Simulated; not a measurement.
**Question.** Write an input for a single-point calculation of CmTe with PBE+U (U_eff = 4 eV on Cm 5f) (scalar-relativistic), a cutoff of 420 eV (density cutoff 4 times that), a Γ-centred 4×4×4 mesh and Gaussian smearing of 0.05 eV, with collinear spin, starting moments 7.00, 0.00 μB on the atoms in order. Forces, stress and eigenvalues are wanted, and also Löwdin populations, the open shells' occupation matrices. The structure:
```
CELL_PARAMETERS angstrom
3.8540649706 0.0000000000 0.0000000000
0.0000000000 3.8540649706 0.0000000000
0.0000000000 0.0000000000 3.8540649706
ATOMIC_POSITIONS crystal
Cm 0.0000000000 0.0000000000 0.0000000000
Te 0.5000000000 0.5000000000 0.5000000000
```

**Answer.** 
```yaml
crystal:
  lattice:
    - [3.8540649706, 0.0, 0.0]
    - [0.0, 3.8540649706, 0.0]
    - [0.0, 0.0, 3.8540649706]
  atoms:
    - { symbol: Cm, position: [0.0, 0.0, 0.0], spin: 7.0 }
    - { symbol: Te, position: [0.5, 0.5, 0.5] }
basis:
  ecutwfc: 420
  ecutrho_ratio: 4
kpoints:
  mp_grid: { grid: [4, 4, 4] }
hamiltonian:
  xc: pbe
  hubbard: { sites: [{ species: Cm, l: f, u_eff: 4.0 }] }
scf:
  occupations: { method: gaussian, width: 0.05 }
output:
  forces: true
  stress: true
  eigenvalues: true
  populations: true
  hubbard: { sites: [{ species: Cm, l: f }] }
magnetization:
  spin_polarized: true
```

Run as written, it has 34 valence electrons, 1141 plane waves at Γ, 48 symmetry operations and 10 irreducible k-points; it took 9 SCF iterations in all. 

This is a trial structure: such lanthanide and actinide compounds mostly take the rock-salt structure.

Timing: the PBE+U single point behind this (2 atoms in its input) took 3.5 s of wall time on 4 threads (processor not recorded). The program was a development build.
